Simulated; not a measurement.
NiBr2:
Space group R-3m, hexagonal axes (No. 166); a = 3.688 Å, b = 3.688 Å, c = 21.343 Å, α = 90.00°, β = 90.00°, γ = 120.00°

| atom | site | symmetry | x | y | z |
|---|---|---|---|---|---|
| Ni | 3a | -3m | 0.0000 | 0.0000 | 0.0000 |
| Br | 6c | 3m | 0.0000 | 0.0000 | 0.2676 |
(The calculation used a cell of 3 atoms; values per cell refer to that cell.)
The run is spin-polarised.

Relaxed at zero pressure with the unnamed program at the PBE level (PAW).

Question: The volume is raised by 3 % and shape and atoms relax at that volume. What pressure results, and how do the axes share the change?

Answer: 0.0 GPa; a 0.0 %, b 0.0 %, c 2.9 %; the energy rises by 0 meV/atom.

Question: The gap sampled on the k-mesh is 0.79 eV before. And after?

Answer: 0.80 eV.

Question: Give the new structure.

Answer: 
Space group R-3m, hexagonal axes (No. 166); a = b = 3.690 Å, c = 21.970 Å, α = β = 90.00°, γ = 120.00°

```json
[
 {"atom": "Ni", "site": "3a", "symmetry": "-3m", "x": "0.0000", "y": "0.0000", "z": "0.0000"},
 {"atom": "Br", "site": "6c", "symmetry": "3m", "x": "0.0000", "y": "0.0000", "z": "0.2694"}
]
```

The phase is kept; no other phase was compared at this pressure.

The workflow started from an entry of the Crystallography Open Database (COD). Its standing as an ambient phase is unchecked. Symmetry was held in the PBE relaxation; its stability against distortions is not shown here. Spin order of the final state: ferromagnetic, chosen from 4 collinear starts compared on coarse meshes (ties went to the first, and starts can fall back to one state), not a proven ground state. The volume lies over 15 % above that of the usual cell of this phase: another minimum, or an error of the functional. No Hubbard U is applied. A crystal of weakly bound layers computed without a dispersion correction: the cell and the soft elastic constants depend strongly on that. Scalar-relativistic: spin–orbit coupling is off unless named, which matters more the heavier the elements.

Potentials: the later of the program's two PAW sets.
